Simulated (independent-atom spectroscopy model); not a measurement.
Calculated thin-foil intensities (RBEB ionisation, xraylib yields and rates) for an ideal detector. Only a fixed set of main lines is modelled (Kα, Kβ; from Sc Lℓ, Lη, Lα, Lβ1-4,6,15, Lγ1-3; from Gd Mα and Mβ, which are rough), and Siegbahn partners within 80 eV are merged at their weighted mean. Lines under 0.5 % are left out. Conditions: 60 keV beam, spectrum up to 20 keV.

Q: Every element of the compound shows at least one peak. Which elements are present, and in what ratio?

```csv
energy (keV),relative intensity
0.525,100.0
2.010,53.4
2.136,2.4
4.993,0.64
5.633,15.7
6.196,1.0
6.206,6.8
6.317,1.5
6.587,2.6
7.183,1.2
7.482,0.60
```

In this model the signal per atom, relative to the largest, is 0.624 for the peak at 0.525, 1.00 for the peak at 2.010, 0.882 for the peak at 5.633.

A: SmP₃O₉. Assignments: 0.525 O Kα1,2, 2.010 P Kα1,2, 2.136 P Kβ1,3, 4.993 Sm Lℓ, 5.633 Sm Lα1,2, 6.196 Sm Lβ4, 6.206 Sm Lβ1, 6.317 Sm Lβ3, 6.587 Sm Lβ2,15, 7.183 Sm Lγ1, 7.482 Sm Lγ2,3. Intensity over signal per atom gives O 100.0/0.624 ≈ 160, P 53.4/1.00 ≈ 53, Sm 15.7/0.882 ≈ 18, in the ratio 9 : 3 : 1.
